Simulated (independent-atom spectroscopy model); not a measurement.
Calculated: angle-resolved photoelectron peak ratio of a uniform film on a substrate, with effective attenuation lengths from TPP-2M inelastic mean free paths (nominal band gaps) corrected for elastic scattering by the single-scattering albedo, Dirac-Hartree-Slater cross sections, magic-angle geometry in the dipole approximation. Angles are from the surface normal. Film SnO₂ (6.29 g/cm³) on SiC (3.21 g/cm³), photon energy 1486.7 eV, peaks Sn 3d5/2 (film) and C 1s (substrate).

Attenuation lengths: 1.54 nm for the film peak in the film, 1.79 nm for the substrate peak in the film and 2.32 nm in the substrate.

Q: The model is R = R∞·[1 − exp(−d/(L_f cos θ))]/exp(−d/(L_s cos θ)), with L_f and L_s the lengths of the film and substrate peaks in the film, and R∞ = 5.065 the ratio of the two bulk signals. How thick is the film?

| emission angle (°) | film/substrate ratio |
| --- | --- |
| 0 | 3.81 |
| 10 | 3.88 |
| 20 | 4.12 |
| 30 | 4.57 |
| 40 | 5.37 |
| 45 | 5.98 |
| 50 | 6.82 |
| 55 | 8.03 |

A: d = 0.92 nm. At normal emission 1 − exp(−d/L_f) = 0.450 and exp(−d/L_s) = 0.599, which gives R ≈ 3.81.
